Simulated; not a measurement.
BeCdS$_{2}$ in space group P3m1 (No. 156; Cd on 1b, S on 1b, Be on 1c, S on 1c) under volume change, the unnamed program at the PBEsol level (PAW), shape and atoms relaxed at each volume.

```json
[
 {"V (Å³/atom)": "17.311", "E − E(relaxed) (meV/atom)": "37.9", "P (GPa)": "7.66", "gap on the k-mesh (eV)": "1.78"},
 {"V (Å³/atom)": "17.882", "E − E(relaxed) (meV/atom)": "16.0", "P (GPa)": "4.72", "gap on the k-mesh (eV)": "1.81"},
 {"V (Å³/atom)": "18.452", "E − E(relaxed) (meV/atom)": "3.8", "P (GPa)": "2.18", "gap on the k-mesh (eV)": "1.83"},
 {"V (Å³/atom)": "19.023", "E − E(relaxed) (meV/atom)": "0.0", "P (GPa)": "0.00", "gap on the k-mesh (eV)": "1.83"},
 {"V (Å³/atom)": "19.594", "E − E(relaxed) (meV/atom)": "3.5", "P (GPa)": "-1.90", "gap on the k-mesh (eV)": "1.83"},
 {"V (Å³/atom)": "20.164", "E − E(relaxed) (meV/atom)": "13.2", "P (GPa)": "-3.53", "gap on the k-mesh (eV)": "1.81"},
 {"V (Å³/atom)": "20.735", "E − E(relaxed) (meV/atom)": "28.4", "P (GPa)": "-4.95", "gap on the k-mesh (eV)": "1.78"}
]
```

Q: What does a third-order Birch–Murnaghan fit give for V₀, B₀ and B′?

A: V₀ = 19.02 Å³/atom, B₀ = 67.8 GPa, B′ = 3.8.

The start of the workflow was typed in or built on a structure type; neither database checked (COD, Materials Project) lists it. Whether it is the stable phase at ambient conditions was not checked. Symmetry was held in the PBEsol relaxation; its stability against distortions is not shown here. The volume moved by 22 % from the start of the relaxation. Spin–orbit coupling is left out wherever it is not named.

Potentials: the earlier of the program's two PAW sets. The files were generated under PBE; for other functionals the program regenerates the frozen cores, and for LDA and PBEsol the local potential too.
